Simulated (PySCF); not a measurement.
What different calculations give for F4Sb (SMILES [F][Sb]([F])([F])[F], multiplicity 2)

**Molecular properties.** Dipole moment: 2.08 D (PBE/def2-TZVP, PySCF) [1]. Dipole moment: 2.27 D (PBE0/def2-TZVP, PySCF) [1]. Dipole moment: 2.10 D (r2SCAN/def2-TZVP, PySCF) [2]. Mean static polarisability: 39.5 bohr³ (PBE/def2-TZVP, PySCF) [1]. Mean static polarisability: 37.8 bohr³ (PBE0/def2-TZVP, PySCF) [1]. Mean static polarisability: 38.8 bohr³ (r2SCAN/def2-TZVP, PySCF) [2].

[1] gas phase, geometry PBE0-D3(BJ)/def2-SVP. [2] gas phase, geometry B3LYP-D3(BJ)/def2-SVP.

Levels differ between rows, so values are not all on one footing.
